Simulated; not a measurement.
With DFT-r²SCAN with PAW potentials, BN in the hexagonal phase (P6_3mc; Pearson symbol hP12) relaxes to a = 2.549 Å, c = 12.543 Å. B on 2a has 4 nearest neighbours from 1.56 Å (tetrahedral); B on 2b has 4 nearest neighbours from 1.56 Å (tetrahedral); B on 2b has 4 nearest neighbours from 1.56 Å (tetrahedral); N on 2a has 4 nearest neighbours from 1.56 Å (tetrahedral). Its formation energy from the elements is -1306 meV/atom, with no fitted shifts.

The Kohn–Sham gap is 5.75 eV (indirect). The valence maximum lies at Γ and the conduction minimum at M (3 equivalent valleys). The screened hybrid HSE06 puts the gap at 6.56 eV. The electron mass is 0.33, 0.88, 1.8 mₑ (principal values).

An equation-of-state fit gives a bulk modulus of 392 GPa. The relaxed-ion elastic constants in GPa are C11 = 963, C12 = 139, C13 = 73.1, C33 = 1030, C44 = 364. The elastic constants imply a Debye temperature near 1940 K. Perturbation theory gives ε∞ = 4.44 (xx = yy), 4.51 (zz). Letting the ions move raises it to ε0 = 6.84 (xx = yy), 7.04 (zz). Born charges are B +1.94 to +1.99, N -1.98 to -1.96 e. The phonon dispersion is stable (no imaginary branch). Without the LO–TO term the highest mode at Γ lies at 1286 cm⁻¹. Bader charges are B +2.25 to +2.26, N -2.26 to -2.25 e.

A made-up cell: these elements were put on the sites of a structure type. Its sites differ from those of the usual phase in this space group: another stacking or structure type. The cell was relaxed with r²SCAN under the symmetry of its start. The references are the lowest solids computed at this level, not always the standard phases (solids in place of the gases).

Potentials: the later of the program's two PAW sets.
